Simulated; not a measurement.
A scan (energy against volume; even scaling of the relaxed cell, symmetry kept) gave these values. Method: PBEsol (plane waves to 420 eV, PAW, scalar-relativistic).

| Quantity | Result |
|---|---|
| Bulk modulus B₀ (third-order Birch-Murnaghan fit) | 316 GPa |
| Pressure derivative B₀′ (fit) | 4.2 |
| Equilibrium volume of the fit | 15.94 Å³/atom |

Problem. Of these crystals, all scanned alike, which one is it?
A) W (space group Pm-3n)
B) SnSe (rock salt)
C) hypothetical Co (simple cubic)

Solution. A, W (space group Pm-3n). The others have, for the bulk modulus: SnSe 55.7 GPa, Co 153 GPa

All were relaxed with their symmetry unable to fall. Co was placed on the given prototype; in this space group it isn't among the measured cells at hand, so it is a hypothetical phase, unless it forms under other conditions; the measured ambient cells at hand have space group No. 194 or 225. Relaxed Co ends ferromagnetic. Spin-orbit coupling is left out. The relaxation of SnSe began in P3_121 and ended in this group. This is one of several known forms of SnSe; the measured ambient cells at hand have space group No. 62. This is one of several known forms of W; the measured ambient cells at hand have space group No. 229. W is run without spin polarisation. The magnetic order is the one the run started from; other orders were not tried. (This holds for the magnetic or f-shell members.) Left out: 2 of 11 points, with atoms too close for the PAW data.

(Under strain, the slope of the energy per volume gives the stress and its curvature an elastic modulus.)
